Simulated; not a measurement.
# AsPb: competing structures

Level of theory: DFT PBE, scalar-relativistic, plane waves, PAW. All cells share a 420 eV cutoff and Γ-centred k meshes spaced at most about 0.3 Å⁻¹ (about 0.25 or finer for metals, 2π included). No spin polarisation.

Energies over the elements count from the elements' standard structures at the same level, with no fitted energy shifts.

All energies are static (0 K, no zero-point motion). Only the structures computed here compete, so a lower one can exist. Spin–orbit coupling, which can matter for Pb, is left out. In Pm-3m, P6/mmm an odd number of electrons in the primitive cell allows no gap without spin; a larger cell or a magnetic state could open one. The reference form of As is held partly by dispersion forces, which this level lacks.

Invented guesses were relaxed alike, and ends that match in structure were merged. ΔE counts from the first row. Coordination counts As atoms around Pb (those within 1.25 times the shortest such distance or 1.15 times the sum of covalent radii; the shortest distance is added where it is long for a bond). The ends were matched against large subsets of the Crystallography Open Database and the Materials Project, so a missing match doesn't prove that a structure is unreported.

```json
{"#": "1", "reached from": "MnP type (Pnma), changed on relaxing", "type and space group": "anti-nickel arsenide, P6_3/mmc (No. 194)", "atoms": "4", "Å³/atom": "29.1", "coordination": "Pb 6 from 3.1 Å", "ΔE (meV/atom)": "0", "gap on mesh (eV)": "0.00", "in databases": "no match"}
{"#": "2", "reached from": "caesium chloride type (Pm-3m)", "type and space group": "caesium chloride, Pm-3m (No. 221)", "atoms": "2", "Å³/atom": "25.6", "coordination": "Pb 8 from 3.2 Å", "ΔE (meV/atom)": "135", "gap on mesh (eV)": "0.00", "in databases": "no match"}
{"#": "3", "reached from": "random cell", "type and space group": "P6/mmm (No. 191)", "atoms": "2", "Å³/atom": "26.8", "coordination": "Pb 2", "ΔE (meV/atom)": "269", "gap on mesh (eV)": "0.00", "in databases": "no match"}
```

The lowest: Space group P6_3/mmc (No. 194), hexagonal, a = 4.815 Å, c = 5.791 Å. As is surrounded by 2 As at 2.90 Å and 6 Pb at 3.13 Å; Pb has 6 As at 3.13 Å. Its energy over the elements is +0.06 eV/atom. A positive value: parting into the elements would lower its energy. An observed structure of this formula, if there is one, may be missing.

```
CELL_PARAMETERS angstrom
4.81466 0.00000 0.00000
-2.40733 4.16962 0.00000
0.00000 0.00000 5.79051
ATOMIC_POSITIONS crystal
As 0.00000 0.00000 0.50000
As 0.00000 0.00000 0.00000
Pb 0.66667 0.33333 0.25000
Pb 0.33333 0.66667 0.75000
```

The second: Space group Pm-3m (No. 221), cubic, a = 3.711 Å. As is surrounded by 8 Pb at 3.21 Å and 6 As at 3.71 Å; Pb is surrounded by 8 As at 3.21 Å and 6 Pb at 3.71 Å. Counting As atoms around Pb, the first has Pb 6 from 3.1 Å and the second has Pb 8 from 3.2 Å. Cells relaxed within their symmetry can be saddle points.

Space group Pm-3m (No. 221). a = 3.711 Å, b = 3.711 Å, c = 3.711 Å, α = 90.00°, β = 90.00°, γ = 90.00°
| atom | site | symmetry | x | y | z |
| --- | --- | --- | --- | --- | --- |
| As | 1a | m-3m | 0.0000 | 0.0000 | 0.0000 |
| Pb | 1b | m-3m | 0.5000 | 0.5000 | 0.5000 |

Some types were kept out of the candidates beforehand, so the set may lack a known form.
